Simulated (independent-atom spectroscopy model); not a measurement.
**Angle-resolved photoemission from 8.9 nm BaTiO₃ on Al₂O₃**

Simulated: angle-resolved photoelectron peak ratio of a uniform film on a substrate, with effective attenuation lengths from TPP-2M inelastic mean free paths (nominal band gaps) corrected for elastic scattering by the single-scattering albedo, Dirac-Hartree-Slater cross sections, magic-angle geometry in the dipole approximation. Angles are from the surface normal. Film BaTiO₃ (5.4 g/cm³) on Al₂O₃ (3.95 g/cm³), photon energy 5414.7 eV, peaks Ti 1s (film) and Al 1s (substrate).

Attenuation lengths: 0.870 nm for the film peak in the film, 5.28 nm for the substrate peak in the film and 6.94 nm in the substrate.

The ratio is R = R∞·[1 − exp(−d/(L_f cos θ))]/exp(−d/(L_s cos θ)), with L_f and L_s the first two lengths and R∞ = 0.2329 the ratio of the bulk signals, which holds the third.

| emission angle (°) | film/substrate ratio |
| --- | --- |
| 0 | 1.25 |
| 10 | 1.29 |
| 20 | 1.40 |
| 30 | 1.63 |
| 40 | 2.10 |
| 45 | 2.52 |
| 50 | 3.20 |
| 55 | 4.39 |
